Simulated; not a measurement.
A: ZnSe (zinc blende), a = b = c = 5.6656 Å, α = β = γ = 90.00°
B: K₂S (anti-fluorite), a = b = c = 7.4063 Å, α = β = γ = 90.00°
C: BeTe (zinc blende), a = b = c = 5.6570 Å, α = β = γ = 90.00°
D: ZrO2 (fluorite), a = 5.0893 Å, b = 5.0893 Å, c = 5.0893 Å, α = 90.00°, β = 90.00°, γ = 90.00°

Scan: energy over volume and axial ratio (atoms clamped). One method and one kind of scan serve all of them; meshes and ranges differ. All were relaxed with their symmetry unable to fall. Spin-orbit coupling is left out. This is a high-temperature form of ZrO2. ZrO2 is run without spin polarisation.

Task: Put the candidates in order of shear modulus C′ = (C11 − C12)/2 (fitted), highest first, for r2SCAN (plane waves to 500 eV, PAW, scalar-relativistic).

Result: D (230 GPa), C (31 GPa), A (19 GPa), B (11 GPa)

(Under strain, the slope of the energy per volume gives the stress and its curvature an elastic modulus.)
